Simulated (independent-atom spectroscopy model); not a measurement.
Calculated thin-foil intensities (RBEB ionisation, xraylib yields and rates) for an ideal detector. Only a fixed set of main lines is modelled (Kα, Kβ; from Sc Lℓ, Lη, Lα, Lβ1-4,6,15, Lγ1-3; from Gd Mα and Mβ, which are rough), and Siegbahn partners within 80 eV are merged at their weighted mean. Lines under 0.5 % are left out. Conditions: 60 keV beam, spectrum up to 10 keV.

Q: Which composition gives this spectrum?

```tsv
energy (keV)	relative intensity
1.405	65.6
1.449	22.4
2.307	100.0
2.347	42.7
2.444	22.0
2.464	6.2
6.151	1.8
6.944	41.4
7.745	3.3
7.811	17.6
7.939	4.5
8.189	7.0
9.088	3.1
9.184	0.96
9.412	1.9
```

In this model the signal per atom, relative to the largest, is 0.768 for the peak at 1.405, 0.586 for the peak at 2.307, 1.00 for the peak at 2.347.

A. Er₂Pb₂S₃
B. Er₂Pb₃S₅
C. Er₂PbS₄
D. Er₂Pb₂S₅

A: C. Assignments: 1.405 Er Mα1,2, 1.449 Er Mβ, 2.307 S Kα1,2, 2.347 Pb Mα1,2, 2.444 Pb Mβ, 2.464 S Kβ1,3, 6.151 Er Lℓ, 6.944 Er Lα1,2, 7.745 Er Lβ4, 7.811 Er Lβ1, 7.939 Er Lβ3, 8.189 Er Lβ2,15, 9.088 Er Lγ1, 9.184 Pb Lℓ, 9.412 Er Lγ2,3. Intensity over signal per atom gives Er 65.6/0.768 ≈ 85, S 100.0/0.586 ≈ 170, Pb 42.7/1.00 ≈ 43, in the ratio 2 : 4 : 1.
